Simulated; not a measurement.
BeTe (zinc blende), relaxed and computed with several functionals (plane waves, PAW).

```
functional  a (Å)  gap (eV)  ΔH_f (eV/atom)  B₀ by P(V) fit (GPa)  K_Hill (GPa)  G_Hill (GPa)  highest Γ mode, no LO–TO term (cm⁻¹)  electron conductivity mass (mₑ)  Θ_D (K)
----------  -----  --------  --------------  --------------------  ------------  ------------  ------------------------------------  -------------------------------  -------
PBE         5.664      2.03           -0.36                  56.4          56.5          40.5                                   454                             0.36      331
LDA         5.554      1.79           -0.36                  63.7          63.8          43.1                                   481                             0.34      339
r²SCAN      5.657      2.38           -0.47                  59.3          59.3          42.7                                   455                             0.35      340
```

All cells were relaxed under the symmetry of their starts (and spin orders); stability against distortions was not tested throughout. Spin–orbit coupling is left out wherever it is not named.

Potentials: the later of the program's two PAW sets.

The program is a plane-wave DFT code.

Formation energies count from the lowest solids of the elements computed at the same level, not from gases.
